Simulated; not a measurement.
Starting cell, LaTaO4 (space group Cmc2_1):

```yaml
crystal:
  lattice:
    - [1.95803, -7.22927, 0.00000]
    - [1.95803, 7.22927, 0.00000]
    - [0.00000, 0.00000, 5.55795]
  atoms:
    - { symbol: La, position: [0.82910, 0.17090, 0.16776] }
    - { symbol: La, position: [0.17090, 0.82910, 0.66776] }
    - { symbol: Ta, position: [0.58593, 0.41407, 0.21653] }
    - { symbol: Ta, position: [0.41407, 0.58593, 0.71653] }
    - { symbol: O, position: [0.91332, 0.08668, 0.74941] }
    - { symbol: O, position: [0.08668, 0.91332, 0.24941] }
    - { symbol: O, position: [0.46747, 0.53253, 0.06232] }
    - { symbol: O, position: [0.53253, 0.46747, 0.56232] }
    - { symbol: O, position: [0.70030, 0.29970, 0.42379] }
    - { symbol: O, position: [0.29970, 0.70030, 0.92379] }
    - { symbol: O, position: [0.66533, 0.33467, 0.94679] }
    - { symbol: O, position: [0.33467, 0.66533, 0.44679] }
```

A phonon eigenvector at Γ is frozen into this cell: atom i moves by Q times the vector below, so Q is the largest atomic displacement, in Å. The cell is held.

```csv
atom,x,y,z
La1,0.000,0.021,-0.033
La2,0.000,-0.021,-0.033
Ta3,0.000,-0.041,-0.036
Ta4,0.000,0.041,-0.036
O5,0.000,-0.379,-0.264
O6,0.000,0.379,-0.264
O7,0.000,-0.170,0.199
O8,0.000,0.170,0.199
O9,0.000,0.208,0.978
O10,0.000,-0.208,0.978
O11,0.000,0.521,-0.226
O12,0.000,-0.521,-0.226
```

These are LDA (plane waves to 420 eV, PAW, scalar-relativistic) values and carry that method's errors. k mesh 7×7×5 (Γ-centred), Fermi-Dirac smearing 0.05 eV. LaTaO4 is run without spin polarisation. LaTaO4 was relaxed with its symmetry unable to fall. Spin-orbit coupling is left out, though Ta is heavy.

At one point of the scan the forces (eV/Å) are:

| atom | Fx | Fy | Fz |
|---|---|---|---|
| La1 | 0.000 | -0.376 | 0.509 |
| La2 | 0.000 | 0.376 | 0.509 |
| Ta3 | 0.000 | 0.736 | 0.608 |
| Ta4 | 0.000 | -0.736 | 0.608 |
| O5 | 0.000 | 0.601 | 0.418 |
| O6 | 0.000 | -0.601 | 0.418 |
| O7 | 0.000 | 0.288 | -0.311 |
| O8 | 0.000 | -0.288 | -0.311 |
| O9 | 0.000 | -0.330 | -1.509 |
| O10 | 0.000 | 0.330 | -1.509 |
| O11 | 0.000 | -0.784 | 0.285 |
| O12 | 0.000 | 0.784 | 0.285 |

Q: Which point is it?
(A) Q = 0.150 Å
(B) Q = 0.090 Å
(C) Q = 0.180 Å
(D) Q = 0.060 Å

A: A, Q = 0.150 Å

(A displaced cell: forces are minus the slopes of the energy, force constants its curvatures, and phonons follow from these.)
